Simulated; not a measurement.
Data:

Starting cell, hypothetical Re₂B (space group P4/nmm):

```xyz
12
Lattice="6.9732 0.0000 0.0000 3.4866 3.4866 0.0000 0.0000 0.0000 5.9079" Properties=species:S:1:pos:R:3 pbc="T T T"
Re     0.0000     0.0000     0.0000
Re     3.4866     0.0000     0.0000
Re     1.7433     1.7433     0.0000
Re     5.2299     1.7433     0.0000
Re     1.7433     0.0000     2.0604
Re     5.2299     0.0000     2.0604
Re     6.9732     1.7433     3.8474
Re     3.4866     1.7433     3.8474
B      1.7433     0.0000     4.2033
B      5.2299     0.0000     4.2033
B      6.9732     1.7433     1.7046
B      3.4866     1.7433     1.7046
```

A phonon eigenvector at M = (0.5, 0.5, 0.0) is frozen into this cell: atom i moves by Q times the vector below, so Q is the largest atomic displacement, in Å. The cell is held. It is one choice among 2 degenerate patterns. (q is in reciprocal vectors of the primitive cell; the cell shown is doubled to hold the pattern.)

```tsv
atom	x	y	z
Re1	0.836	-0.549	0.000
Re2	-0.836	0.549	0.000
Re3	-0.549	0.836	0.000
Re4	0.549	-0.836	0.000
```

Atoms not listed stay in place.

Level of theory: LDA (plane waves to 420 eV, PAW, scalar-relativistic). k mesh 13×13×8 (Γ-centred), Fermi-Dirac smearing 0.05 eV. The energy includes the smearing's −TS. With partly filled bands, energies and forces of such displacements shift with the k mesh and the smearing. Re2B is run without spin polarisation. Re2B was placed on the given prototype; in this space group it isn't among the measured cells at hand, so it is a hypothetical phase, unless it forms under other conditions. Re2B was relaxed with its symmetry unable to fall, and the structure is a saddle: another pair of modes at M, not the one scanned here, is imaginary (93i cm⁻¹). Spin-orbit coupling is left out, though Re is heavy. The zero of ΔE is the undisplaced structure.

The scan covers Q from -0.180 to 0.180 Å in 13 points.

Task: Which space group does the distorted structure have?

Result: Pba2 (No. 32), lowered from P4/nmm.

Task: Is this a single well or a double well?

Result: A single well with its minimum at or next to zero displacement.

Task: What is the energy change at Q = 0.180 Å?

Result: 25.7 meV/cell.

Task: What harmonic wavenumber does the curvature at Q = 0 give?

Result: 22 cm⁻¹.

(A displaced cell: forces are minus the slopes of the energy, force constants its curvatures, and phonons follow from these.)
